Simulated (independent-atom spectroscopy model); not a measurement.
Calculated thin-foil intensities (RBEB ionisation, xraylib yields and rates) for an ideal detector. Only a fixed set of main lines is modelled (Kα, Kβ; from Sc Lℓ, Lη, Lα, Lβ1-4,6,15, Lγ1-3; from Gd Mα and Mβ, which are rough), and Siegbahn partners within 80 eV are merged at their weighted mean. Lines under 0.5 % are left out. Conditions: 200 keV beam, spectrum up to 40 keV.

Q: Every element of the compound shows at least one peak. Which elements are present, and in what ratio?

```tsv
energy (keV)	relative intensity
0.525	100.0
0.811	3.5
0.831	0.81
0.929	55.5
0.949	14.3
1.022	2.8
1.582	2.3
1.649	0.86
1.686	1.1
1.806	58.3
1.872	25.0
1.922	28.8
1.943	3.5
1.996	12.3
2.068	1.8
2.270	44.7
2.362	23.5
8.041	53.0
8.905	7.1
8.953	1.5
10.172	2.9
10.268	25.3
11.931	1.3
12.213	9.8
12.269	5.3
12.390	1.4
14.142	34.1
14.291	2.0
14.933	16.1
15.832	5.4
16.085	0.69
16.734	2.6
```

In this model the signal per atom, relative to the largest, is 0.319 for the peak at 0.525, 0.620 for the peak at 0.929, 0.652 for the peak at 1.806, 0.645 for the peak at 1.922, 1.00 for the peak at 2.270.

A: Sr₂YTlCu₂O₇. Assignments: 0.525 O Kα1,2, 0.811 Cu Lℓ, 0.831 Cu Lη, 0.929 Cu Lα1,2, 0.949 Cu Lβ1, 1.022 Cu Lβ3,4, 1.582 Sr Lℓ, 1.649 Sr Lη, 1.686 Y Lℓ, 1.806 Sr Lα1,2, 1.872 Sr Lβ1, 1.922 Y Lα1,2, 1.943 Sr Lβ3,4, 1.996 Y Lβ1, 2.068 Y Lβ3,4, 2.270 Tl Mα1,2, 2.362 Tl Mβ, 8.041 Cu Kα1,2, 8.905 Cu Kβ1,3, 8.953 Tl Lℓ, 10.172 Tl Lα2, 10.268 Tl Lα1, 11.931 Tl Lβ4, 12.213 Tl Lβ1, 12.269 Tl Lβ2,15, 12.390 Tl Lβ3, 14.142 Sr Kα1,2, 14.291 Tl Lγ1, 14.933 Y Kα1,2, 15.832 Sr Kβ1,3, 16.085 Sr Kβ2, 16.734 Y Kβ1,3. Intensity over signal per atom gives O 100.0/0.319 ≈ 310, Cu 55.5/0.620 ≈ 89, Sr 58.3/0.652 ≈ 89, Y 28.8/0.645 ≈ 45, Tl 44.7/1.00 ≈ 45, in the ratio 7 : 2 : 2 : 1 : 1.
